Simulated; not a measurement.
Given:

TiSi₂ (C54 type, space group Fddd)

```yaml
crystal:
  lattice:
    - [0.00000, 4.09011, 4.24993]
    - [2.38008, 0.00000, 4.24993]
    - [2.38008, 4.09011, 0.00000]
  atoms:
    - { symbol: Si, position: [0.66372, 0.33628, 0.66372] }
    - { symbol: Si, position: [0.33628, 0.66372, 0.33628] }
    - { symbol: Si, position: [0.58628, 0.91372, 0.58628] }
    - { symbol: Si, position: [0.91372, 0.58628, 0.91372] }
    - { symbol: Ti, position: [0.00000, 0.00000, 0.00000] }
    - { symbol: Ti, position: [0.25000, 0.25000, 0.25000] }
```

In each cell atom 6 (Ti, nearest neighbour Si at 2.536 Å; its periodic images, 4.7 Å or more away, move with it) moves by s·(0.000, 0.000, 1.000) (along Cartesian z), the rest being held.

These are PBEsol (plane waves to 420 eV, PAW, scalar-relativistic) values and carry that method's errors. k mesh 10×10×10 (Γ-centred), Fermi-Dirac smearing 0.05 eV. Energies are smeared free energies. With partly filled bands, energies and forces of such displacements shift with the k mesh and the smearing. TiSi2 is run without spin polarisation. TiSi2 was relaxed with its symmetry unable to fall. The zero of ΔE is the undisplaced structure.

The scan covers s from -0.510 to 0.510 Å in 11 points.

Problem. Is this a single well or a double well?

Solution. A single well with its minimum at or next to zero displacement.

Problem. Is the energy the same for equal positive and negative displacements?

Solution. Even: the same for both signs. With its periodic images moving along, the atom's site symmetry in this cell is 222.

Problem. What force acts on the atom along the line at s = -0.510 Å?

Solution. 10.1 eV/Å.

Problem. What is the force constant k = d²E/ds² of this move at s = 0?

Solution. 15.3 eV/Å².

(A displaced cell: forces are minus the slopes of the energy, force constants its curvatures, and phonons follow from these.)
